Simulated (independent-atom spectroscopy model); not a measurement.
Simulated microprobe data: single-scattering Monte Carlo (8000 tracks, Dirac elastic cross sections, Joy-Luo stopping), k-ratios against notional pure-element standards, absorption on the way out, no fluorescence or Coster-Kronig feeding. H to Be give no line.

Problem. At 20 keV and take-off angle 40° a compound of density 5.635 g/cm³ gives the k-ratios Cu Kα 0.135, Sb Lα 0.195, Pb Mα 0.373, S Kα 0.181. It holds only these elements. What is its simplest formula?

Solution. The composition follows by iterating the matrix correction: CuSbPbS₃, with mass fractions Cu 13.0 %, Sb 24.9 %, Pb 42.4 %, S 19.7 %. The matrix corrections, mass fraction over k-ratio, are Cu 0.96, Sb 1.28, Pb 1.14, S 1.09; the escaping fractions of the generated X-rays are Cu 0.94, Sb 0.70, Pb 0.70, S 0.69.

Run: 0.86 s of CPU time on 1 thread of Intel(R) Xeon(R) Processor @ 2.60GHz (shared host), peak memory 0.87 GiB. The time includes the standards where they had not yet been cached.
